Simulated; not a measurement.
Nb₂F₂N:
```yaml
crystal:
  lattice:
    - [2.91481, 0.00000, 0.00000]
    - [-1.45740, 2.52430, 0.00000]
    - [0.00000, 0.00000, 38.00000]
  atoms:
    - { symbol: F, position: [0.33333, 0.66667, 0.42392] }
    - { symbol: Nb, position: [0.66667, 0.33333, 0.46309] }
    - { symbol: N, position: [0.00000, 0.00000, 0.50000] }
    - { symbol: Nb, position: [0.33333, 0.66667, 0.53691] }
    - { symbol: F, position: [0.66667, 0.33333, 0.57608] }
```
The layer is periodic in x and y and isolated along z.

In-plane strain on the PBE-relaxed layer, atoms relaxed; DFT-PBE with PAW potentials. Strained cells keep their symmetry and size, so buckling under compression is not allowed; words on stability below refer to the unstrained layer.

```csv
strain x / y (%),ΔE (meV/atom),tension xx (N/m),tension yy (N/m),thickness (Å),work function (eV)
-4 / -4,39.9,-12.19,-12.19,5.98,5.47
-2 / -2,(withheld),(withheld),(withheld),(withheld),(withheld)
-1 / 0,0.8,-1.80,-0.90,5.81,5.08
0 / 0,0.0,0.00,0.00,5.78,5.03
1 / 0,(withheld),(withheld),(withheld),(withheld),(withheld)
2 / 2,9.4,5.04,5.04,5.69,4.88
4 / 4,36.0,8.36,8.36,5.58,4.75
```

Task: Complete the blanks.

Result: 
- -2 / -2, ΔE (meV/atom): 9.5
- -2 / -2, tension xx (N/m): -5.21
- -2 / -2, tension yy (N/m): -5.21
- -2 / -2, thickness (Å): 5.89
- -2 / -2, work function (eV): 5.24
- 1 / 0, ΔE (meV/atom): 0.8
- 1 / 0, tension xx (N/m): 1.82
- 1 / 0, tension yy (N/m): 0.71
- 1 / 0, thickness (Å): 5.76
- 1 / 0, work function (eV): 4.99

Space group P-3m1 (M2XT2 MXene (fcc sites)-type). The layer was typed in or built on a layer type; whether it exists free-standing was not checked. The PBE relaxation kept the symmetry of its start; whether a distortion lowers the energy is not shown. The workflow began spin-polarised and lost its moments.

Potentials: the later of the program's two PAW sets.
